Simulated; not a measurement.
CdI2-type PaN2

Computed with an electronic-structure code (plane waves, PAW, 420 eV cutoff): PBEsol, scalar-relativistic, collinear spin, 10×10×6 k-mesh, Gaussian smearing of 0.05 eV. The datasets are the program's generated set soft_2.

```xyz
3
Lattice="3.6262 0.0000 0.0000 -1.8131 3.1404 0.0000 0.0000 0.0000 6.6402" Properties=species:S:1:pos:R:3 pbc="T T T"
Pa    0.0000    0.0000    0.0000
N     0.0000    2.0936    0.7889
N     1.8131    1.0468    5.8513
```

The structure was built from a prototype; whether the compound forms in it isn't claimed.

Magnetic state: non-magnetic, site spin moments none.

Cell and atoms are those of this level's equilibrium.

The cell has space group P-3m1 (read at 0.01 Å). In it the stress is -0.01, -0.01, -0.03, 0.00, 0.00, 0.00 GPa and the largest force component 0.000 eV/Å. Each change below starts from this cell, without further relaxation. Stress is in GPa, positive in compression, in the order xx, yy, zz, yz, xz, xy; energies are counted from the cell above and are free energies with the smearing's entropy, which match forces and stress in a metal.

Q: One atom was moved along a Cartesian axis, and these forces appeared. Which atom, and about how far?
```tsv
atom	Fx (eV/Å)	Fy	Fz
Pa1	0.000	-1.067	-0.008
N2	0.000	0.565	0.052
N3	0.000	0.503	-0.043
```

A: Atom 1 (Pa) is moved by 0.08 Å along y; the energy changes by 42.8 meV per cell.

Q: What stress follows from an engineering strain of -2 % in zz, atoms carried along?

A: 0.59, 0.59, 0.55, 0.00, 0.00, 0.00 GPa; the energy changes by 2.5 meV per cell.
| atom | Fx (eV/Å) | Fy | Fz |
| --- | --- | --- | --- |
| Pa1 | 0.000 | 0.000 | 0.000 |
| N2 | 0.000 | 0.000 | 0.176 |
| N3 | 0.000 | 0.000 | -0.176 |
The change of the stress over the strain gives a clamped-atom stiffness of about 29 GPa for this component, a secant value that lies under the elastic constant in tension and over it in compression, by several per cent for each per cent of strain.
In a harmonic crystal the energy would rise by V(½Cε² − σ₀ε), with σ₀ the stress of the unstrained cell, = 2.5 meV, which matches.

Scalar-relativistic only: spin–orbit splittings of the heavy atoms' levels are missing. The run wasn't fully tested for a lower electronic state. The starting moments died out; a magnetic state reached from other starts isn't excluded. The structure is built of weakly bound layers, and this functional has no dispersion term, so their spacing and all that hangs on it (volume, the soft elastic constants, low modes, dielectric constants) are poorly given.

Timing: 3 timed runs behind this (inputs of 3 atoms) needed 9.3 to 38 s of wall time each, on 4 threads of Arm Neoverse V1. Launch command: `dft run input.yaml --threads 4 --pin off --max-ram 4096MiB --backend cpu --events-out ev --progress --plain --runs-dir out`. The hosts were shared, and the program was a development build.
